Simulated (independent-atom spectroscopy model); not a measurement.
# Ce₅Mg₈Ge₈: X-ray fluorescence

Material: Ce₅Mg₈Ge₈, density 4.946 g/cm³ (from a DFT-relaxed cell). Calculated with the Sherman equation for a thick sample under monochromatic light: primary fluorescence only, ideal detector. Only a fixed set of main lines is modelled (Kα, Kβ; from Sc Lℓ, Lη, Lα, Lβ1-4,6,15, Lγ1-3; from Gd Mα and Mβ, which are rough), and Siegbahn partners within 80 eV are merged at their weighted mean. Lines under 1 keV or 0.3 % are left out.

Conditions: 15 keV photons, incidence 45°, take-off 45° from the surface.

```tsv
energy (keV)	assignment	relative intensity	depth (μm)
4.838	Ce Lα1,2	5.0	4.2
5.263	Ce Lβ1	3.5	5.0
5.276	Ce Lβ4	0.66	5.0
5.363	Ce Lβ3	1.0	5.2
5.613	Ce Lβ2,15	1.1	5.6
6.054	Ce Lγ1	0.45	3.9
9.876	Ge Kα1,2	100.0	7.5
10.980	Ge Kβ1,3	16.9	8.9
11.101	Ge Kβ2	0.37	9.0
```

The depth is the 1/e sampling depth of each line in this geometry.

No peak is listed for Mg: its lines are not excited, lie outside the range or fall under the cut.
